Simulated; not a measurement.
Relaxed hypothetical Be (diamond):

```yaml
crystal:
  lattice:
    - [0.00000, 4.87408, 4.87408]
    - [2.43704, 0.00000, 2.43704]
    - [2.43704, 2.43704, 0.00000]
  atoms:
    - { symbol: Be, position: [0.37500, 0.75000, 0.75000] }
    - { symbol: Be, position: [0.87500, 0.75000, 0.75000] }
    - { symbol: Be, position: [0.25000, 0.50000, 0.50000] }
    - { symbol: Be, position: [0.75000, 0.50000, 0.50000] }
```

A phonon eigenvector at L = (0.5, 0.0, 0.0) is frozen into this cell: atom i moves by Q times the vector below, so Q is the largest atomic displacement, in Å. The cell is held. (q is in reciprocal vectors of the primitive cell; the cell shown is doubled to hold the pattern.)

```csv
atom,x,y,z
Be1,0.577,-0.577,-0.577
Be2,-0.577,0.577,0.577
Be3,-0.577,0.577,0.577
Be4,0.577,-0.577,-0.577
```

Level of theory: PBEsol (plane waves to 420 eV, PAW, scalar-relativistic). k mesh 8×16×16 (Γ-centred), Fermi-Dirac smearing 0.05 eV. E stands for the smeared free energy. With partly filled bands, energies and forces of such displacements shift with the k mesh and the smearing. Be was placed on the diamond prototype; in this space group it isn't among the measured cells at hand, so it is a hypothetical phase, unless it forms under other conditions; the measured ambient cells at hand have space group No. 194. Be was relaxed with its symmetry unable to fall. ΔE is measured from the undisplaced structure.

Successive frames, forces in eV/Å:

```
frame         ΔE (meV/cell)                 F on Be1                 F on Be2                 F on Be3                F on Be4
------------  -------------  -----------------------  -----------------------  -----------------------  ----------------------
Q = -0.550 Å          -1829  (0.048, -0.048, -0.048)  (1.120, -1.120, -1.120)   (-0.048, 0.048, 0.048)  (-1.120, 1.120, 1.120)
Q = -0.440 Å          -1368   (-0.129, 0.129, 0.129)  (1.179, -1.179, -1.179)  (0.129, -0.129, -0.129)  (-1.179, 1.179, 1.179)
Q = -0.330 Å           -863   (-0.275, 0.275, 0.275)  (1.025, -1.025, -1.025)  (0.275, -0.275, -0.275)  (-1.025, 1.025, 1.025)
```

Q: What are the energy and the forces in the next frame, Q = -0.220 Å?

A: ΔE (meV/cell) = -411.

```tsv
atom	Fx	Fy	Fz
Be1	-0.327	0.327	0.327
Be2	0.706	-0.706	-0.706
Be3	0.327	-0.327	-0.327
Be4	-0.706	0.706	0.706
```

(A displaced cell: forces are minus the slopes of the energy, force constants its curvatures, and phonons follow from these.)
